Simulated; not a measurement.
**How the vibrations of NbRu3 change with volume**

Level of theory: DFT PBEsol, scalar-relativistic, plane waves, PAW. Plane waves to 420 eV; Γ-centred k mesh 12×12×12; Fermi-Dirac smearing of 0.15 eV. No spin polarisation. Phonons by linear response, acoustic sum rule imposed.

Relaxed structure:
Space group Pm-3m (No. 221). a = 3.854 Å, b = 3.854 Å, c = 3.854 Å, α = 90.00°, β = 90.00°, γ = 90.00°
| atom | site | symmetry | x | y | z |
| --- | --- | --- | --- | --- | --- |
| Nb | 1a | m-3m | 0.0000 | 0.0000 | 0.0000 |
| Ru | 3c | 4/mm.m | 0.0000 | 0.5000 | 0.5000 |

In a metal, frequencies depend on the k mesh and the smearing, soft modes most.


(1) Give the optical frequencies at Γ (cm⁻¹) at the three volumes and the mode Grüneisen parameters.

(2) What pressures hold the two strained cells, and what bulk modulus follows?

Results:

(1)
```json
{"0.98 V": "154", "V": "145", "1.02 V": "137", "γ": "3.01", "degeneracy": "3"}
{"0.98 V": "172", "V": "163", "1.02 V": "155", "γ": "2.59", "degeneracy": "3"}
{"0.98 V": "224", "V": "210", "1.02 V": "198", "γ": "3.07", "degeneracy": "3"}
```

(2) 6.17 GPa at 0.98 V and -5.53 GPa at 1.02 V, so B = −dP/d ln V ≈ 293 GPa.

Wall time of the runs, where recorded: PBEsol single point (2 runs, 4 atoms), 9.1 to 9.5 s each; PBEsol cell relaxation (4 atoms), 33 s; PBEsol phonon run (3 runs), 4 to 5.8 min each. They ran on one thread of Arm Neoverse V1 or Arm Neoverse V2. Each time covers all that its run computed. The hosts were shared with other jobs. The program was a development build.
